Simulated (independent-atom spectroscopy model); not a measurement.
Model calculation of the specular X-ray reflectivity by Parratt recursion with Névot-Croce roughness and Henke factors; no beam divergence or background; θ is the grazing angle of incidence, not 2θ. Photon energy 8047.8 eV (λ = 1.5406 Å).

Problem. A film of TaN lies on Al₂O₃ (density 3.95 g/cm³, roughness 0.34 nm). What thickness, density and surface roughness give this curve?

| θ (°) | log₁₀ R |
| --- | --- |
| 0.09 | -0.01 |
| 0.13 | -0.02 |
| 0.17 | -0.03 |
| 0.21 | -0.03 |
| 0.25 | -0.04 |
| 0.29 | -0.05 |
| 0.33 | -0.06 |
| 0.37 | -0.08 |
| 0.41 | -0.12 |
| 0.45 | -0.21 |
| 0.49 | -0.68 |
| 0.53 | -0.77 |
| 0.57 | -1.15 |
| 0.61 | -1.53 |
| 0.65 | -1.25 |
| 0.69 | -1.58 |
| 0.73 | -2.21 |
| 0.77 | -1.74 |
| 0.81 | -1.72 |
| 0.85 | -2.23 |
| 0.89 | -2.55 |
| 0.93 | -2.08 |
| 0.97 | -2.09 |
| 1.01 | -2.57 |
| 1.05 | -2.93 |
| 1.09 | -2.43 |
| 1.13 | -2.37 |
| 1.17 | -2.74 |
| 1.21 | -3.30 |
| 1.25 | -2.80 |
| 1.29 | -2.62 |
| 1.33 | -2.85 |
| 1.37 | -3.47 |
| 1.41 | -3.21 |
| 1.45 | -2.88 |
| 1.49 | -2.96 |
| 1.53 | -3.43 |
| 1.57 | -3.65 |
| 1.61 | -3.19 |
| 1.65 | -3.10 |

Solution. The curve was made with thickness 23.8 nm, density 13.42 g/cm³ and roughness 0.11 nm. In a fit the fringe spacing fixes the thickness, the fringe contrast, and the critical angle where the film's is the higher one, the density, and the decay at high angle the roughness. Three successive clear minima on this grid, from 1.21° to 1.57°, give λ/(2Δsin θ) ≈ 25 nm without a refraction correction.
